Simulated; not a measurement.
Is this RbB₂Ru stable against decomposition?

Theory: DFT PBE, scalar-relativistic, plane waves, PAW. All cells share a 420 eV cutoff and Γ-centred k meshes spaced at most about 0.3 Å⁻¹ (about 0.25 or finer for metals, 2π included). No spin polarisation.

Energies over the elements count from the elements' standard structures at the same level, with no fitted energy shifts.

All energies are static (0 K, no zero-point motion).

The competitors are the elements and 4 reference phases of this chemical system (from databases or known types: B2Ru, B3Ru2, B3Ru7, B8Ru11), relaxed at the same level; other known phases may be missing.

The candidate was reached from: random cell.

```
CELL_PARAMETERS angstrom
3.68085 0.00000 0.00000
-1.84043 3.18771 0.00000
0.00000 0.00000 6.38590
ATOMIC_POSITIONS crystal
Rb 0.00000 0.00000 0.00000
B 0.33333 0.66667 0.50000
B 0.66667 0.33333 0.50000
Ru 0.00000 0.00000 0.50000
```

Task: Is it stable, and against what?

Result: Not stable. Its formation energy is 0.547 eV/atom. The lowest competing mixture at this composition is this:

```csv
phase,space group,source,share of atoms,ΔE_f (eV/atom)
Rb,-,element,0.2500,-0.0019
B2Ru,Pmmn (No. 59),Materials Project,0.7500,-0.288
```

The lowest database cell of Rb (-0.0019) lies slightly below the reference, hence the non-zero entry.

The mixture lies at -0.216 eV/atom, and the candidate lies 0.76 eV/atom above it. The candidate matches no cell in the subsets of the Crystallography Open Database and the Materials Project at hand. A phase this far over the hull is unlikely to be made.
